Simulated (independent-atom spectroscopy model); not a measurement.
Calculated for a thin film: kinematic factor at the mean atomic weight, Rutherford cross section in the laboratory frame with L'Ecuyer screening, area = atoms × cross section. Energy loss, isotope splitting and nuclear resonances are left out, resolution is ideal, and atoms about as light as the ion give no peak. Conditions: 0.2 MeV ¹H ions, scattering angle 170°.

Question: Which composition gives this spectrum?

```
energy (keV)  relative intensity
       186.9                37.7
       191.6               100.0
```

In this model the signal per atom, relative to the largest, is 0.440 for the peak at 186.9, 1.00 for the peak at 191.6.

A. NbCo₂
B. Nb₁₄Co₅
C. NbCo₃
D. Nb₇Co₆

Answer: D. Assignments: 186.9 Co, 191.6 Nb. Intensity over signal per atom gives Co 37.7/0.440 ≈ 86, Nb 100.0/1.00 ≈ 100, in the ratio 6 : 7.
